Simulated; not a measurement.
With DFT-PBEsol with PAW potentials, Hf$_{2}$GeB$_{2}$ in the hexagonal phase (P-6m2; Hf on 2h, Ge on 1a, B on 1b, B on 1f) relaxes to a = 3.149 Å, c = 7.699 Å. Its formation energy from the elements is -888 meV/atom, with no fitted shifts.

Electronic character: metallic (no gap). Gap from PBEsol with spin–orbit coupling: none (metallic).

The bulk modulus is 183 GPa.

The start of the workflow was typed in or built on a structure type; neither database checked (COD, Materials Project) lists it. Its standing as an ambient phase is unchecked. The PBEsol relaxation kept the symmetry of its start; whether a distortion lowers the energy is not shown. The run is not spin-polarised. The references are the lowest solids computed at this level, not always the standard phases. Scalar-relativistic: spin–orbit coupling is off unless named, which matters more the heavier the elements.

Potentials: the earlier of the program's two PAW sets. The files were generated under PBE; for other functionals the program regenerates the frozen cores, and for LDA and PBEsol the local potential too.
